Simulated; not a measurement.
NaCl (rock salt) was relaxed and computed twice (plane waves, PAW), once with PBE and once with PBEsol.

```
                                                                        run 1                                    run 2
------------------------------------  ---------------------------------------  ---------------------------------------
cell                                  a = b = c = 5.696 Å, α = β = γ = 90.00°  a = b = c = 5.601 Å, α = β = γ = 90.00°
gap (eV)                                                                 5.00                                     5.01
ΔH_f (eV/atom)                                                          -1.82                                    -1.80
B₀ by P(V) fit (GPa)                                                     23.6                                     25.8
K_Hill (GPa)                                                             23.7                                     25.9
G_Hill (GPa)                                                             14.3                                     15.3
ε∞                                                                       2.48                                     2.57
ε0                                                                       6.57                                     6.02
highest Γ mode, no LO–TO term (cm⁻¹)                                      151                                      166
electron conductivity mass (mₑ)                                          0.40                                     0.39
Θ_D (K)                                                                   302                                      311
```

Question: Which run used which functional?

Answer: Run 1 is PBE, run 2 is PBEsol.

All cells were relaxed under the symmetry of their starts (and spin orders); stability against distortions was not tested throughout.

Potentials: the later of the program's two PAW sets.

The program is a plane-wave DFT code.

Formation energies count from the lowest solids of the elements computed at the same level, not from gases.
